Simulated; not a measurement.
NbO$_{3}$:
```
CELL_PARAMETERS angstrom
      3.95102     0.00000     0.00000
      0.00000     3.95102     0.00000
      0.00000     0.00000     3.95102
ATOMIC_POSITIONS crystal
  Nb 0.00000 0.00000 0.00000
  O  0.00000 0.50000 0.00000
  O  0.50000 0.00000 0.00000
  O  0.00000 0.00000 0.50000
```
The run is spin-polarised; moments in μB, atom by atom: 0.10 -0.22 -0.22 -0.22.

Relaxed with PBE. Special points in fractions of this cell's reciprocal vectors: Γ (0.000, 0.000, 0.000); X (0.000, 0.500, 0.000); M (0.500, 0.500, 0.000); R (0.500, 0.500, 0.500).

Q: List the band energies nearest the Fermi level at these points for plane-wave PAW PBE.

A: In eV from the Fermi level; about four levels below and three above (degenerate sets whole), none deeper than 8.9 eV; points with the same levels are listed once.

```
k                                  below           above
---  -----------------------------------  --------------
Γ ↑  -0.42 -0.42 -0.42 -0.30 -0.30 -0.30  2.34 2.34 2.34
X ↑        -1.45 -1.45 -0.66 -0.32 -0.32  2.38 4.89 4.89
M ↑        -2.06 -2.06 -1.08 -1.02 -1.02  0.58 4.91 4.91
R ↑              -4.01 -3.75 -3.75 -3.75  0.59 0.59 0.59
Γ ↓  -0.83 -0.83 -0.83 -0.57 -0.57 -0.57  2.41 2.41 2.41
X ↓        -1.68 -1.68 -1.05 -0.63 -0.63  2.46 4.80 4.80
M ↓        -2.32 -2.32 -1.40 -1.40 -1.21  0.13 4.83 4.83
R ↓              -4.11 -3.98 -3.98 -3.98  0.14 0.14 0.14
```

Space group Pm-3m (ReO3 type). The start of the workflow was typed in or built on a structure type; neither database checked (COD, Materials Project) lists it. Its standing as an ambient phase is unchecked. The PBE relaxation kept the symmetry of its start; whether a distortion lowers the energy is not shown. Spin order of the final state: ferrimagnetic, the only order run, not a proven ground state. The moments sit mainly on the oxygen atoms, and orders that alternate from cell to cell were out of reach. The total moment is not converged: 0.56 μB per cell on the 10×10×10 k-mesh used here, but 0.14 μB in an earlier run on 8×8×8 at nearly the same lattice constant. The splitting between ↑ and ↓ levels is therefore uncertain. No Hubbard U is applied. Scalar-relativistic: spin–orbit coupling is off unless named, which matters more the heavier the elements.

Potentials: the later of the program's two PAW sets.
